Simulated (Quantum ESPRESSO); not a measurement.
Electric field gradients in K$_{3}$Sb (changed cell)

```xyz
4
Lattice="0.0000 4.2698 4.1430 4.2698 0.0000 4.1430 4.2698 4.2698 0.0000" Properties=species:S:1:pos:R:3 pbc="T T T"
K      4.2698     4.2698     4.1430
K      6.4048     6.4048     6.2145
K      2.1349     2.1349     2.0715
Sb     0.0000     0.0000     0.0000
```
The cell was made here from a computed Materials Project entry: strained by -2 % along the cube axis and by +1 % across it, atoms relaxed (PBE without dispersion, pw.x of a modified build of Quantum ESPRESSO, symmetry kept). The parent is K3Sb in Fm-3m; whether this form has been observed was not checked. Stability against distortions was not tested.

Convention: |Vzz| is the largest principal value, η_Q = (Vxx − Vyy)/Vzz, |C_Q| = |eQVzz/h|. Cores are frozen. Against all-electron runs on small test molecules, this scheme's |Vzz| missed by +10 % on K. Sb had no test against all-electron runs. Spin–orbit coupling is left out, a limit on Sb.

Quadrupole moments taken as inputs (sizes, barn, from the tables of PySCF and pymatgen): ³⁹K 0.0585, ¹²¹Sb 0.543.

**Question.** What do the calculations give at each independent site (field gradients by a PBE PAW density (pw.x of Quantum ESPRESSO, JTH datasets) with the all-electron reconstruction of Petrilli and co-workers, 20 Ha, k-mesh 5×5×5 through Γ)?

**Answer.** 
```csv
site,site symmetry,Vzz (a.u.),η_Q,∣C_Q∣ (MHz)
K1 (atom 1),4/mmm,-0.055,0.00,0.76 (³⁹K)
"K2 (atoms 2, 3)",-4m2,0.023,0.00,0.32 (³⁹K)
Sb (atom 4),4/mmm,-0.076,0.00,9.68 (¹²¹Sb)
```
